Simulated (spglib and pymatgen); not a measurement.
Space group P4₃2₁2 (No. 96); a = 4.9756 Å, b = 4.9756 Å, c = 6.9009 Å, α = 90.00°, β = 90.00°, γ = 90.00°

| atom | site | symmetry | x | y | z |
|---|---|---|---|---|---|
| Si | 4a | ..2 | 0.1968 | 0.1968 | 0.0000 |
| O | 8b | 1 | 0.3896 | 0.2618 | 0.1820 |

Task: List all atoms of the conventional cell.

Result: 12 atoms, in fractional coordinates:

| atom | x | y | z |
|---|---|---|---|
| Si | 0.1968 | 0.1968 | 0.0000 |
| Si | 0.3032 | 0.6968 | 0.7500 |
| Si | 0.6968 | 0.3032 | 0.2500 |
| Si | 0.8032 | 0.8032 | 0.5000 |
| O | 0.1104 | 0.7618 | 0.5680 |
| O | 0.2382 | 0.8896 | 0.9320 |
| O | 0.2618 | 0.3896 | 0.8180 |
| O | 0.3896 | 0.2618 | 0.1820 |
| O | 0.6104 | 0.7382 | 0.6820 |
| O | 0.7382 | 0.6104 | 0.3180 |
| O | 0.7618 | 0.1104 | 0.4320 |
| O | 0.8896 | 0.2382 | 0.0680 |

Coordinates from mp-7029 of the Materials Project (computed, not measured). By spglib and pymatgen, symprec 0.01 Å.
